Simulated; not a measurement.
**CsCmO₂ (NaFeO2-type structure)**

Computed with an electronic-structure code (plane waves, PAW, 420 eV cutoff): PBEsol, scalar-relativistic, collinear spin, 10×10×10 k-mesh, Gaussian smearing of 0.05 eV; PAW files: the program's generated set soft_2.

```cif
data_structure
_symmetry_space_group_name_H-M 'P 1'
_symmetry_Int_Tables_number 1
_cell_length_a 7.1107
_cell_length_b 7.1107
_cell_length_c 7.1107
_cell_angle_alpha 29.387
_cell_angle_beta 29.387
_cell_angle_gamma 29.387
_cell_volume 76.61
loop_
_atom_site_label
_atom_site_type_symbol
_atom_site_fract_x
_atom_site_fract_y
_atom_site_fract_z
_atom_site_occupancy
Cs1 Cs 0.50000 0.50000 0.50000 1
Cm1 Cm 0.00000 0.00000 0.00000 1
O1 O 0.27665 0.27665 0.27665 1
O2 O 0.72335 0.72335 0.72335 1
```

The structure was built from a prototype; whether the compound forms in it isn't claimed.

Magnetic state: ferromagnetic, site spin moments Cm 6.31 μB.

The cell is relaxed to zero pressure at this level.

Path: Γ–T–H2 | H0–L–Γ–S0 | S2–F–Γ, with Γ = (0.000, 0.000, 0.000), T = (0.500, 0.500, 0.500), H2 = (0.818, 0.182, 0.500), H0 = (0.500, -0.182, 0.182), L = (0.500, 0.000, 0.000), S0 = (0.341, -0.341, 0.000), S2 = (0.659, 0.000, 0.341), F = (0.500, 0.000, 0.500) in reciprocal vectors of the calculation's cell.

Problem. Is it a metal or an insulator, and if it has a gap, where are the band edges on this path?

Solution. An insulator with a gap of 0.71 eV on the path, the valence band topping at Γ and the conduction band bottoming at F; the smallest direct gap is 1.01 eV.

Bands as a text map, energy in eV from the Fermi level (dashes), each leg drawn with the same width, + spin up, o spin down, # both:
```
  2.86 |ooooooo##o##oo      oooooooooooooo +++   oo       ooooo
  2.57 |   o ++ o#ooo   +++++ oooo###o   ##   +    ooooooooo#  
  2.29 |oooo#ooooo#o o##ooooo#++++oo##ooooooooo###oo      o###o
  2.00 |####oo###oo###oooooo#oooooo#oo####oooooooo#ooooooooooo#
  1.71 |ooo+++    oooooooooooooooo#  +ooo   oooooooooooooooo oo
  1.43 |o##o     oo         o+++++oooo#o#ooo       #      #oo#o
  1.14 |+   ooooo            oo  o     +            #    o    +
  0.86 |                       oo                    oo o+     
  0.57 |                                             ++o+      
  0.29 |                                               +       
  0.00 |-------------------------------------------------------
 -0.29 |++++++++                      +++                    ++
 -0.57 |  +++++++++                +++   ++           +++  +++ 
 -0.86 |         ++++     +++++++++++    +++++     ++++++++++  
 -1.14 |          ++ +++++  +      +      ++  +++++++      +   
 -1.43 |++++++++++++++++++++      + ++++++++++++++++++    +++++
 -1.71 |+++++++++++++++++++++++++++++++++++++++++++++++++++++++
 -2.00 |++++++++++++++     ++++++++++++++++++      ++++++++++++
 -2.29 |                                                       
 -2.57 |oo        oo ooooooo  oooooo oooo   oooooooooooooo   oo
 -2.86 |ooooooooooooo   ooooooooo#ooooooooooooo  ooo#+++ oooooo
 -3.14 |    oo  oo###############o##oo   oo +++#####  ++++o o  
 -3.43 |++++  oo++++####+++++++###+++++++++##########++++###+++
 -3.71 |  ++++++++##++  oooooo#++#oo#++ ++#+###  +++#########+ 
 -4.00 |ooooooo#oo#+#o##++++++    ++#oooo##o+++++     +++++##oo
 -4.29 |+++###+++##o++  oooooooooooo##+++###ooooooo       o #++
 -4.57 |ooo+++   +++  ++++++++++++++++ooo+++ ++++++oo    o+++#o
 -4.86 |+++                           +++   +      ++oooo+    +
        Γ      T      HH       L       Γ       SS      F      Γ
```

Formal charges Cs⁺, Cm³⁺, O²⁻ leave Cm³⁺ with an open 5f⁷ shell. A part-filled shell gives a gap only if something splits it: here on each such atom exchange fills one spin channel and leaves the other empty, so the half-filled shell acts almost as a closed one, and the gap is 0.71 eV.

Semilocal functionals without a U place occupied f levels too high and empty ones too low, so gaps that touch them come out too small. No spin–orbit coupling, a notable omission for heavy elements. The run wasn't fully tested for a lower electronic state. Site moments are of spin, integrated over atomic spheres. Only parallel moments were tried, so the real magnetic order may be another.

Time and hardware: a run of the calculation behind this (4 atoms in its input, 3 SCF iterations) took 26 s on 4 threads of Intel Xeon Platinum 8488C (Sapphire Rapids), with a peak memory of 1.3 GiB. Command: `dft run input.yaml --threads 4 --pin off --max-ram 4096MiB --backend cpu --events-out ev --progress --plain --runs-dir out`. The host was shared, and the program was a development build.
